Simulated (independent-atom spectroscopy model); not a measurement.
# X-ray reflectivity of TiN / Si

Calculated: specular X-ray reflectivity by Parratt recursion with Névot-Croce roughness and Henke factors; no beam divergence or background; θ is the grazing angle of incidence, not 2θ. Photon energy 17479.3 eV; layers from the top.

```
layer  density (g/cm³)  thickness (nm)  roughness of its top (nm)
  TiN             4.49            9.01                       0.69
   Si             2.33       substrate                        0.8
```

(θ (°), log₁₀ R): (0.100, -0.02), (0.150, -0.58), (0.200, -1.38), (0.250, -2.61), (0.300, -2.70), (0.350, -2.68), (0.400, -3.09), (0.450, -3.88), (0.500, -4.09), (0.550, -3.96), (0.600, -4.19), (0.650, -4.77), (0.700, -5.27), (0.750, -5.17), (0.800, -5.28), (0.850, -5.69), (0.900, -6.26), (0.950, -6.40), (1.000, -6.46), (1.050, -6.76), (1.100, -7.25), (1.150, -7.62), (1.200, -7.75), (1.250, -7.99), (1.300, -8.40), (1.350, -8.84)

The reflectivity stays below one half from 0.15° on. Away from its ends the grid shows 2 minima deeper than 0.02 in log₁₀ R, and log₁₀ R is -8.8 at 1.35°.
